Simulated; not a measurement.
MgO:
```xyz
2
Lattice="0.0000 2.1071 2.1071 2.1071 0.0000 2.1071 2.1071 2.1071 0.0000" Properties=species:S:1:pos:R:3 pbc="T T T"
Mg     2.1071     2.1071     2.1071
O      0.0000     0.0000     0.0000
```

Tensor components refer to the Cartesian frame of this cell.

Q: Give the high-frequency dielectric tensor and the Born effective charge tensors of the independent atoms from DFPT, plane-wave PAW PBEsol.

A: 
ε∞:
```
3.25  0.00  0.00
0.00  3.25  0.00
0.00  0.00  3.25
```
Z* of atom 1 (Mg), rows: field, columns: displacement, in e:
```
1.98  0.00  0.00
0.00  1.98  0.00
0.00  0.00  1.98
```
Z* of atom 2 (O), rows: field, columns: displacement, in e:
```
-1.98   0.00   0.00
 0.00  -1.98   0.00
 0.00   0.00  -1.98
```

Space group Fm-3m (rock salt). The cell was relaxed with PBEsol under the symmetry of its start; phonons on a q-mesh show no instability. The volume moved by -33 % from the start of the relaxation.

Potentials: the later of the program's two PAW sets.
